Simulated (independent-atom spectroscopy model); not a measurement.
X-ray reflectivity of BN / SiO₂

Simulated: specular X-ray reflectivity by Parratt recursion with Névot-Croce roughness and Henke factors; no beam divergence or background; θ is the grazing angle of incidence, not 2θ. Photon energy 10000 eV; layers from the top.

```
layer  density (g/cm³)  thickness (nm)  roughness of its top (nm)
   BN             1.92            5.14                        0.5
 SiO₂              2.2       substrate                       0.41
```

```csv
θ (°),log₁₀ R
0.1,0.00
0.15,-0.01
0.2,-1.04
0.25,-1.79
0.3,-2.32
0.35,-2.71
0.4,-2.99
0.45,-3.17
0.5,-3.29
0.55,-3.39
0.6,-3.50
0.65,-3.62
0.7,-3.75
0.75,-3.90
0.8,-4.08
0.85,-4.27
0.9,-4.48
0.95,-4.70
1,-4.90
1.05,-5.06
1.1,-5.15
1.15,-5.19
1.2,-5.21
1.25,-5.24
1.3,-5.28
1.35,-5.35
1.4,-5.44
1.45,-5.57
1.5,-5.72
1.55,-5.90
1.6,-6.11
1.65,-6.33
1.7,-6.54
1.75,-6.69
1.8,-6.74
1.85,-6.73
1.9,-6.72
1.95,-6.72
2,-6.76
2.05,-6.82
```

The reflectivity stays below one half from 0.2° on. Away from its ends the grid shows 1 minimum deeper than 0.02 in log₁₀ R, and log₁₀ R is -6.8 at 2.05°.
